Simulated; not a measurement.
CaNi: forces and stress

System: CaNi in a generated model structure, strained or displaced out of its symmetry, 4 atoms, 30.24 Å³ an atom.

Lattice vectors (Å):
```
-6.4321 -0.2303  5.9443
 0.1824  3.1257  3.0394
-3.1080  2.9504 -0.0071
```

```
atom       x       y  z (fractional)
 Ni1  0.1920  0.2705          0.4036
 Ca2  0.2972  0.5126          0.5930
 Ni3  0.6920  0.2705          0.4036
 Ca4  0.7972  0.5126          0.5930
```

Method: PBE, scalar-relativistic, point nuclei, basis target 0.25 meV an atom; all-electron LAPW (development build of 0.2). Sampling: 1×2×2 (shift 0.5, 0.5, 0.5) k-points, Fermi–Dirac smearing of 0.15 eV. Collinear spin, started from 2, 0, 2, 0 μB on the atoms as listed. With so few k-points the values aren't converged over the zone. Open d or f shells end in the lowest state reached from this start, which needn't be the ground state. Atoms are numbered as listed.

Predict forces, stress and pressure. Where do the moments end?


| atom | Fx (eV/Å) | Fy (eV/Å) | Fz (eV/Å) |
| --- | --- | --- | --- |
| Ni1 | 0.822 | -0.809 | -0.976 |
| Ca2 | -0.822 | 0.809 | 0.976 |
| Ni3 | 0.822 | -0.809 | -0.976 |
| Ca4 | -0.822 | 0.809 | 0.976 |

Pressure 1.66 GPa; stress xx yy zz yz xz xy (GPa, compression positive): 0.58 1.79 2.59 1.30 -1.16 -1.30.

Absolute spin moment 0.00 μB a cell, net 0.00.

Run time: the PBE single point behind this (4 atoms in its input) took 58 s (wall time) on one thread (processor not recorded). Command: `dft run in.yaml --backend cpu --pin off --plain --threads 1 --events-out e.ndjson --runs-dir o`. The host was shared with other jobs.
